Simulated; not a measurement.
## Is this Mg2ZnS3 stable against decomposition?

Computed with DFT PBE, scalar-relativistic, plane waves, PAW. All cells share a 420 eV cutoff and Γ-centred k meshes spaced at most about 0.3 Å⁻¹ (about 0.25 or finer for metals, 2π included). No spin polarisation.

Formation energies are uncorrected and refer to the elements' standard structures at the same level.

These are static total energies at zero pressure. No dispersion correction is applied, so the spacing and binding between layers, chains or molecules are poorly described (Mg2ZnS3 P-4m2). The reference form of S is held partly by dispersion forces, which this level lacks.

The competitors are the elements and 16 reference phases of this chemical system (from databases or known types, among them Mg15Zn, Mg2Zn, Mg2Zn11, Mg3Zn, Mg5Zn, MgS, MgS2, MgS3), relaxed at the same level; some compounds that the Crystallography Open Database lists (Mg21Zn25, Mg4Zn7) aren't among them, so the margin is a lower bound.

The candidate was reached from: Hf2GaSb3 type (P-4m2).

```
CELL_PARAMETERS angstrom
3.51340 0.00000 0.00000
0.00000 3.51340 0.00000
0.00000 0.00000 11.73264
ATOMIC_POSITIONS crystal
Mg 0.50000 0.00000 0.59604
Mg 0.00000 0.50000 0.40396
Zn 0.50000 0.50000 0.00000
S 0.50000 0.00000 0.37530
S 0.00000 0.50000 0.62470
S 0.00000 0.00000 0.00000
```

Question: Where does it stand against these competitors?

Answer: Not stable. Its formation energy is -0.944 eV/atom. The lowest competing mixture at this composition is this:

```csv
phase,space group,source,share of atoms,ΔE_f (eV/atom)
MgS,Fm-3m (No. 225),textbook type,0.6667,-1.444
ZnS,F-43m (No. 216),COD,0.3333,-0.822
```

The mixture lies at -1.237 eV/atom, and the candidate lies at least 0.29 eV/atom above it. The candidate matches no cell in the subsets of the Crystallography Open Database and the Materials Project at hand. The margin is far too high for a likely synthesis.
